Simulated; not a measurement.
Crystals of one structure type (rock salt) and one family of elements, relaxed and computed with an electronic-structure code at the PBEsol level (PAW).

```json
[
 {"crystal": "BP", "V (Å³/atom)": "9.86", "B₀ by P(V) fit (GPa)": "174"},
 {"crystal": "GaP", "V (Å³/atom)": "16.46", "B₀ by P(V) fit (GPa)": "99.8"},
 {"crystal": "AlAs", "V (Å³/atom)": "18.05", "B₀ by P(V) fit (GPa)": "?"},
 {"crystal": "GaSb", "V (Å³/atom)": "23.10", "B₀ by P(V) fit (GPa)": "64.6"}
]
```

**Question.** Fit a straight line to ln B₀ against ln V and predict the withheld value.

**Answer.** Least squares on the 3 shown rows: ln B₀ = -1.16 × ln V + (7.825), with a scatter of 2 %. For AlAs this gives 87.3. The run itself gave 89.8, about as far from the line as the fitted GaP row: with only three points in the fit, such a miss doesn't show that AlAs is a special case.

Typed or built starts, not in the databases checked: BP, rock salt; GaP, rock salt; GaSb, rock salt. Not the usual ambient phase: BP, rock salt; GaP, rock salt; AlAs, rock salt; GaSb, rock salt. All cells were relaxed under the symmetry of their starts (and spin orders); stability against distortions was not tested throughout. Spin–orbit coupling is left out wherever it is not named.

Potentials: the earlier of the program's two PAW sets. The files were generated under PBE; for other functionals the program regenerates the frozen cores, and for LDA and PBEsol the local potential too.
